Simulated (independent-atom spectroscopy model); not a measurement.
# Na₂Te: ion backscattering

Material: Na₂Te, density 2.947 g/cm³ (from a cell in the Crystallography Open Database). Calculated for a thin film: kinematic factor at the mean atomic weight, Rutherford cross section in the laboratory frame with L'Ecuyer screening, area = atoms × cross section. Energy loss, isotope splitting and nuclear resonances are left out, resolution is ideal, and atoms about as light as the ion give no peak.

Input settings:

```yaml
task: "rbs"
elements: ["Na", "Te"]
counts: [2, 1]
density: 2.947   # g/cm^3
ion: "He"
ion_energy: 1.0   # MeV
scattering_angle: 170   # deg
```

Conditions: 1 MeV ⁴He ions, scattering angle 170°.

| energy (keV) | assignment | relative intensity | kinematic factor | cross section (b/sr) |
| --- | --- | --- | --- | --- |
| 497 | Na | 8.6 | 0.4974 | 0.598 |
| 883 | Te | 100.0 | 0.8829 | 13.9 |
